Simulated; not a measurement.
Crystals of one structure type (CdI2 type) and one family of elements, relaxed and computed with DFT-r²SCAN with PAW potentials.

| crystal | V (Å³/atom) | gap (eV) |
|---|---|---|
| TiS2 | 20.22 | ? |
| HfS2 | 23.56 | 1.55 |
| ZrS2 | 23.99 | 1.37 |
| ZrSe2 | 26.88 | 0.76 |

Question: Fit a straight line to E_g against V and predict the withheld value.

Answer: Least squares on the 3 shown rows: E_g = -0.228 × V + (6.883), with a scatter of 0.03. For TiS2 this gives 2.27. The run itself gave 0.22, outside the scatter: the line misses something about this case.

Weakly bound layers, chains or molecules computed without a dispersion correction, so cells and soft constants are ill determined: TiS2, CdI2 type; HfS2, CdI2 type; ZrS2, CdI2 type; ZrSe2, CdI2 type. All cells were relaxed under the symmetry of their starts (and spin orders); stability against distortions was not tested throughout. Rows with no word on spin ran without spin polarisation. Scalar-relativistic: spin–orbit coupling is off unless named, which matters more the heavier the elements.

Potentials: the earlier of the program's two PAW sets. The files were generated under PBE; for other functionals the program regenerates the frozen cores, and for LDA and PBEsol the local potential too.
